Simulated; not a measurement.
Relaxed CaF2 (fluorite):

```yaml
crystal:
  lattice:
    - [0.00000, 2.75548, 2.75548]
    - [2.75548, 0.00000, 2.75548]
    - [2.75548, 2.75548, 0.00000]
  atoms:
    - { symbol: Ca, position: [0.00000, 0.00000, 0.00000] }
    - { symbol: F, position: [0.75000, 0.75000, 0.75000] }
    - { symbol: F, position: [0.25000, 0.25000, 0.25000] }
```

A phonon eigenvector at Γ is frozen into this cell: atom i moves by Q times the vector below, so Q is the largest atomic displacement, in Å. The cell is held. It is one choice among 3 degenerate patterns.

```
atom      x      y       z
----  -----  -----  ------
Ca1   0.000  0.000   0.948
F2    0.000  0.000  -1.000
F3    0.000  0.000  -1.000
```

Calculation: PBE (plane waves to 420 eV, PAW, scalar-relativistic). k mesh 8×8×8 (Γ-centred), Fermi-Dirac smearing 0.05 eV. E stands for the smeared free energy. CaF2 was relaxed with its symmetry unable to fall. The relaxation of CaF2 began in Pca2_1 and ended in this group. ΔE is measured from the undisplaced structure.

Give the computed ΔE (eV/cell) at Q (Å) = -0.180, -0.150, -0.090, -0.060, 0.090, 0.150.


```
Q (Å)   ΔE (eV/cell)
------  ------------
-0.180        0.2380
-0.150        0.1638
-0.090        0.0580
-0.060        0.0257
0.090         0.0580
0.150         0.1638
```

(A displaced cell: forces are minus the slopes of the energy, force constants its curvatures, and phonons follow from these.)
